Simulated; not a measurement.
## Data sheet: Cd₂SnO₄ (DFT)

Cd2SnO4:
```yaml
crystal:
  lattice:
    - [5.57059, 0.00000, 0.00000]
    - [0.00000, 9.92991, 0.00000]
    - [0.00000, 0.00000, 3.19931]
  atoms:
    - { symbol: Cd, position: [0.06037, 0.32358, 0.50000] }
    - { symbol: Cd, position: [0.93963, 0.67642, 0.50000] }
    - { symbol: Cd, position: [0.56037, 0.17642, 0.50000] }
    - { symbol: Cd, position: [0.43963, 0.82358, 0.50000] }
    - { symbol: Sn, position: [0.00000, 0.00000, 0.00000] }
    - { symbol: Sn, position: [0.50000, 0.50000, 0.00000] }
    - { symbol: O, position: [0.13494, 0.80678, 0.00000] }
    - { symbol: O, position: [0.86506, 0.19322, 0.00000] }
    - { symbol: O, position: [0.63494, 0.69322, 0.00000] }
    - { symbol: O, position: [0.36506, 0.30678, 0.00000] }
    - { symbol: O, position: [0.26296, 0.53913, 0.50000] }
    - { symbol: O, position: [0.73704, 0.46087, 0.50000] }
    - { symbol: O, position: [0.76296, 0.96087, 0.50000] }
    - { symbol: O, position: [0.23704, 0.03913, 0.50000] }
```

Space group Pbam (No. 55); conventional cell a = 5.571 Å, b = 9.930 Å, c = 3.199 Å, α = β = γ = 90.00°.

Method: PBEsol (plane waves, PAW). The cell and atoms are relaxed at this level. Other levels are named where they apply.

Cell and energy:

```
Quantity                                                       Value
-----------------------------------------------------  -------------
Volume per atom                                             12.64 Å³
Density                                                   7.65 g/cm³
Formation energy from the elements (no fitted shifts)  -1.35 eV/atom
```

Electronic structure:

```
Item                                                                                                                                                  Value
------------------------------------------------  ---------------------------------------------------------------------------------------------------------
Band gap                                                                                                              0.48 eV (smallest direct gap 0.50 eV)
Valence-band maximum                              on the T–Z line, 51 % of the way from T (k = 0.000, 0.245, -0.500 in fractions of the reciprocal vectors)
Conduction-band minimum                                                                                                                                at Γ
Electron effective mass                                                                                              0.12, 0.14, 0.15 mₑ (principal values)
Electron effective mass with spin–orbit coupling                                                                     0.13, 0.14, 0.15 mₑ (principal values)
HSE06 gap on the PBEsol cell                                                                                                                        2.03 eV
Gap with spin–orbit coupling                                                                                                                        0.48 eV
```

Mechanics:

```
Item                                                                                                                                          Value
--------------------------------------------  -----------------------------------------------------------------------------------------------------
Bulk modulus (Birch–Murnaghan fit)                                                                                                          145 GPa
Pressure derivative B′                                                                                                                          4.7
Elastic constants (relaxed ions, GPa)         C11 = 257, C22 = 178, C33 = 264, C12 = 128, C13 = 97.3, C23 = 105, C44 = 52.6, C55 = 23.4, C66 = 60.1
Mechanical stability                                                                                         stable (all eigenvalues of C positive)
Hill bulk and shear moduli                                                                                                         149 and 47.5 GPa
Young's modulus                                                                                                                             129 GPa
Poisson's ratio                                                                                                                                0.36
Debye temperature from the elastic constants                                                                                                  358 K
```

Charges:

```
Property                                        Value
-------------  --------------------------------------
Bader charges  Cd +1.21, Sn +2.35, O -1.21 to -1.17 e
```

The first step of the workflow began from a Materials Project structure, measured or hypothetical; the Crystallography Open Database files this formula in space group No. 55, but the cells were not matched. Its standing as an ambient phase is unchecked. Symmetry was held in the PBEsol relaxation; its stability against distortions is not shown here. The references are the lowest solids computed at this level, not always the standard phases (solids in place of the gases). Scalar-relativistic: spin–orbit coupling is off unless named, which matters more the heavier the elements.

Potentials: the later of the program's two PAW sets.
